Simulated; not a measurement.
The relaxed structure here is a generated cell of FeS: the first start was made by placing the elements on the sites of a structure type, and the end was not matched to a known phase here, so it may be hypothetical. Known forms of FeS include space group No. 129.

One stationary structure of FeS. Level of theory: PBEsol (plane waves to 420 eV, PAW, scalar-relativistic).

```cif
data_Fe2S2
_chemical_formula_sum 'S2 Fe2'
_space_group_name_H-M_alt 'P 1'
_space_group_IT_number 1
_cell_length_a 6.05212
_cell_length_b 6.05212
_cell_length_c 6.05212
_cell_angle_alpha 148.905
_cell_angle_beta 148.905
_cell_angle_gamma 44.552
loop_
_space_group_symop_operation_xyz
  'x, y, z'
loop_
_atom_site_label
_atom_site_type_symbol
_atom_site_fract_x
_atom_site_fract_y
_atom_site_fract_z
_atom_site_occupancy
S1 S 0.75000 0.25000 0.50000 1
S2 S 0.00000 0.00000 0.00000 1
Fe1 Fe 0.50000 0.50000 0.00000 1
Fe2 Fe 0.25000 0.75000 0.50000 1
```

Find the space group and the Wyckoff positions (tolerance 0.01 Å).

Space group I4₁/amd, origin choice 1 (No. 141); a = 3.244 Å, b = 3.244 Å, c = 11.201 Å, α = 90.00°, β = 90.00°, γ = 90.00°

| atom | site | symmetry | x | y | z |
|---|---|---|---|---|---|
| S | 4a | -4m2 | 0.0000 | 0.0000 | 0.0000 |
| Fe | 4b | -4m2 | 0.0000 | 0.0000 | 0.5000 |

This is the AFLOW prototype AB_tI8_141_a_b ("40", as in NbP).

Give the shortest distances between elements (the closest pairs, up to four, under 3.6 Å).

Fe–S 2.29 Å; S–S 3.24 Å; Fe–Fe 3.24 Å.

```json
{
  "volume_per_atom": "14.74 Å³",
  "band_gap": "no gap (metallic)",
  "magnetic_moment": "net 1.61 μB/atom, ferromagnetic"
}
```

Spin state reached: ferromagnetic (net 1.61 μB/atom), from parallel starting moments; other spin orders were not run from this start.

The run could not lose the symmetry of its start, so the end can be a saddle point.

All atoms sit on sites fixed by symmetry, so only the cell could relax.
